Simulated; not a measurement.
One stationary structure of SnSe. Space group Fm-3m (No. 225), rock salt type. These are PBE (plane waves to 420 eV, PAW, scalar-relativistic) values and carry that method's errors.

```xyz
2
Lattice="0.0000 3.0305 3.0305 3.0305 0.0000 3.0305 3.0305 3.0305 0.0000" Properties=species:S:1:pos:R:3 pbc="T T T"
Sn     0.0000     0.0000     0.0000
Se     3.0305     3.0305     3.0305
```

For SnSe, the volume per atom comes out as 27.83 Å³, the shortest distances comes out as Se–Sn 3.03 Å and the k-mesh is 9×9×9.

No spin polarisation in the result.

The run could not lose the symmetry of its start.

The first start was generated by placing the elements on the sites of a structure type. A measured structure of SnSe has the same space group, Fm-3m (No. 225); the sites were not compared with it. Another known form has space group No. 62.
